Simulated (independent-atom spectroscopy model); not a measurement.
Simulated ion backscattering from a thin film (Rutherford cross sections with L'Ecuyer screening, mean atomic weights, no energy loss or resonances); ideal resolution, and atoms about as light as the ion give no peak. Conditions: 3 MeV ⁷Li ions, scattering angle 120°.

Task: Which composition gives this spectrum?

```
energy (keV)  relative intensity
        2216                15.8
        2366                25.1
        2693               100.0
```

In this model the signal per atom, relative to the largest, is 0.158 for the peak at 2216, 0.251 for the peak at 2366, 1.00 for the peak at 2693.

A. YGaPt
B. Y₆Ga₁₇Pt₅
C. Y₄Ga₁₂Pt
D. Y₃Ga₉Pt₂

Result: A. Assignments: 2216 Ga, 2366 Y, 2693 Pt. Intensity over signal per atom gives Ga 15.8/0.158 ≈ 100, Y 25.1/0.251 ≈ 100, Pt 100.0/1.00 ≈ 100, in the ratio 1 : 1 : 1.
